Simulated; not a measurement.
**MgSe (Fm-3m) at 2 levels of theory**

One geometry, relaxed with PBE; plane waves with PAW potentials, scalar-relativistic. No spin polarisation. Gaps are the least over mesh and band path; pressure is positive in compression.

Space group Fm-3m (No. 225). a = 5.509 Å, b = 5.509 Å, c = 5.509 Å, α = 90.00°, β = 90.00°, γ = 90.00°
```csv
atom,site,symmetry,x,y,z
Mg,4b,m-3m,0.0000,0.0000,0.5000
Se,4a,m-3m,0.0000,0.0000,0.0000
```

```json
{"level": "PBE", "cutoff (eV)": "420", "k mesh": "10×10×10", "gap (eV)": "1.77", "pressure (GPa)": "0.0"}
```

Task: What comes out on the same cell with LDA?

Result:
| level | cutoff (eV) | k mesh | gap (eV) | pressure (GPa) |
| --- | --- | --- | --- | --- |
| LDA | 420 | 10×10×10 | 1.61 | -3.9 |

The cell was reached from a generator's guess, though it ends in a space group that the Crystallography Open Database lists for this formula.

Timing: 3 of the runs behind this (inputs of 2 atoms) needed 17 to 21 s of wall time each, on one thread of Arm Neoverse V1. The hosts were shared with other jobs. The program was a development build.
